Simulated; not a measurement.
CoSi:
```
CELL_PARAMETERS angstrom
      4.38260     0.00000     0.00000
      0.00000     4.38260     0.00000
      0.00000     0.00000     4.38260
ATOMIC_POSITIONS crystal
  Co 0.85431 0.64569 0.35431
  Co 0.64569 0.35431 0.85431
  Co 0.35431 0.85431 0.64569
  Co 0.14569 0.14569 0.14569
  Si 0.15640 0.34360 0.65640
  Si 0.34360 0.65640 0.15640
  Si 0.65640 0.15640 0.34360
  Si 0.84360 0.84360 0.84360
```

Relaxed with r²SCAN.

Q: Decompose the optical modes at the zone centre into irreducible representations, and say which are infrared and Raman allowed.

A: Point group 23: Γ_opt = 2A + 2E + 5T. Infrared: T. Raman: A, E, T.

Q: Assign frequencies (DFPT, plane-wave PAW r²SCAN).

A: A 205, E 224, T 238, T 261, T 328, E 330, T 367, A 381, T 442 cm⁻¹.

Space group P2_13. Symmetry was held in the r²SCAN relaxation. No spin polarisation was allowed. As this level gives no gap, phonon frequencies hold no LO–TO term and depend on the k-mesh and smearing (Fermi–Dirac, 0.1 eV here).

Potentials: the earlier of the program's two PAW sets. The files were generated under PBE; for other functionals the program regenerates the frozen cores, and for LDA and PBEsol the local potential too.
